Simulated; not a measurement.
FePt:
```yaml
crystal:
  lattice:
    - [2.68829, 0.00000, 0.00000]
    - [0.00000, 2.68829, 0.00000]
    - [0.00000, 0.00000, 3.71288]
  atoms:
    - { symbol: Fe, position: [0.00000, 0.00000, 0.00000] }
    - { symbol: Pt, position: [0.50000, 0.50000, 0.50000] }
```

Relaxed with PBEsol. The run started spin-polarised and ended ferromagnetic. Special points in fractions of this cell's reciprocal vectors: Γ (0.000, 0.000, 0.000); X (0.000, 0.500, 0.000); M (0.500, 0.500, 0.000); Z (0.000, 0.000, 0.500); R (0.000, 0.500, 0.500); A (0.500, 0.500, 0.500).

**Question.** List the band energies nearest the Fermi level at these points for PBEsol (plane waves, PAW).

**Answer.** In eV from the Fermi level; about four levels below and three above (degenerate sets whole), none deeper than 8.9 eV; … stands for higher levels left out; points with the same levels are listed once.

```
k                            below                  above
---  -----------------------------  ---------------------
Γ ↑        -1.89 -0.44 -0.29 -0.29  2.04 9.84 11.87 11.87
X ↑        -2.77 -2.45 -2.06 -1.65        0.30 2.20 10.45
M ↑        -0.90 -0.43 -0.38 -0.38         0.69 1.58 1.58
Z ↑        -2.20 -2.20 -1.72 -0.79          15.60 15.85 …
R ↑        -0.74 -0.65 -0.44 -0.32        4.95 6.99 16.05
A ↑  -3.54 -3.54 -2.25 -1.83 -0.90         0.69 6.99 6.99
Γ ↓        -2.44 -2.44 -0.87 -0.73    0.53 1.72 1.78 1.78
X ↓        -2.55 -1.39 -1.28 -0.99         0.49 0.75 2.52
M ↓        -6.81 -5.21 -5.21 -4.97         1.04 1.29 1.70
Z ↓        -1.95 -1.95 -1.49 -0.54         0.07 0.48 0.48
R ↓        -2.30 -0.56 -0.52 -0.51         0.99 1.56 1.66
A ↓        -2.13 -1.57 -1.44 -1.44         0.73 1.04 1.88
```

Space group P4/mmm (L1₀ or tetragonal B2). The cell was relaxed with PBEsol under the symmetry of its start. Spin order of the final state: ferromagnetic, chosen from 5 collinear starts compared on coarse meshes (ties went to the first, and starts can fall back to one state), not a proven ground state: antiferromagnetic stacking of the Fe layers along c was nearly tied with it, and marginally lower on those meshes. Textbook magnetic order: ferromagnetic. Spin–orbit coupling is left out wherever it is not named.

Potentials: the earlier of the program's two PAW sets. The files were generated under PBE; for other functionals the program regenerates the frozen cores, and for LDA and PBEsol the local potential too.
